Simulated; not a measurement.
LaSb (rock salt), relaxed with PBEsol (plane waves, PAW): a = b = c = 6.4526 Å, α = β = γ = 90.00°.

| Item | Value |
|---|---|
| ΔH_f (eV/atom) | -1.25 |
| B₀ by P(V) fit (GPa) | 57.1 |

**Question.** The same phase is relaxed and computed with r²SCAN in the same code. What are the cell and these values now?

**Answer.** a = 6.5635 Å, b = 6.5635 Å, c = 6.5635 Å, α = 90.00°, β = 90.00°, γ = 90.00°.

- ΔH_f (eV/atom): -1.53
- B₀ by P(V) fit (GPa): 55.0

Standing as an ambient phase not checked: LaSb, rock salt. All cells were relaxed under the symmetry of their starts (and spin orders); stability against distortions was not tested throughout. Spin–orbit coupling is left out wherever it is not named.

Potentials: the later of the program's two PAW sets.

The program is a plane-wave DFT code.

Formation energies count from the lowest solids of the elements computed at the same level, not from gases.
